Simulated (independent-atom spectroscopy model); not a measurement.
## Ion backscattering of YMnB₄

Material: YMnB₄, density 5.349 g/cm³ (from a DFT-relaxed cell). Simulated ion backscattering from a thin film (Rutherford cross sections with L'Ecuyer screening, mean atomic weights, no energy loss or resonances); ideal resolution, and atoms about as light as the ion give no peak.

Input settings:

```yaml
task: "rbs"
elements: ["Y", "Mn", "B"]
counts: [1, 1, 4]
density: 5.349   # g/cm^3
ion: "He"
ion_energy: 1.5   # MeV
scattering_angle: 165   # deg
```

Conditions: 1.5 MeV ⁴He ions, scattering angle 165°.

| energy (keV) | assignment | relative intensity | kinematic factor | cross section (b/sr) |
| --- | --- | --- | --- | --- |
| 325 | B | 5.0 | 0.2166 | 0.0448 |
| 1126 | Mn | 41.0 | 0.7505 | 1.47 |
| 1256 | Y | 100.0 | 0.8377 | 3.58 |
